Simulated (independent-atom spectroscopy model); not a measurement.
## Simulated characterisation of Rb₃ZnH₅

Density 3.039 g/cm³ (from a DFT-relaxed cell); formula mass 327 g/mol; mass fractions Rb 78.5 %, Zn 20.0 %, H 1.5 %.

**Neutron scattering length density.** Calculated from tabulated bound coherent scattering lengths (real part) and cross sections, with absorption scaled as 1/v; nuclear scattering only.

Wavelength 2.36 Å, hydrogen as deuterium at the same cell volume (the density given is that of the natural compound).

- Scattering length density: 3.38 × 10⁻⁶ Å⁻²
- Critical q: 0.0130 Å⁻¹
- Absorption coefficient: 0.0166 cm⁻¹
- Incoherent coefficient: 0.0662 cm⁻¹
- N × coherent cross section (no crystal structure): 0.285 cm⁻¹
- 1/e length, absorption and incoherent: 121 mm
- X-ray scattering length density at Cu Kα (rₑNΣf₁, Henke): 22.6 × 10⁻⁶ Å⁻²

**Ion backscattering.** Simulated ion backscattering from a thin film (Rutherford cross sections with L'Ecuyer screening, mean atomic weights, no energy loss or resonances); ideal resolution, and atoms about as light as the ion give no peak.

Conditions: 2.3 MeV ⁴He ions, scattering angle 160°.

| energy (keV) | assignment | relative intensity | kinematic factor | cross section (b/sr) |
| --- | --- | --- | --- | --- |
| 1813 | Zn | 21.9 | 0.7884 | 0.927 |
| 1918 | Rb | 100.0 | 0.8338 | 1.41 |
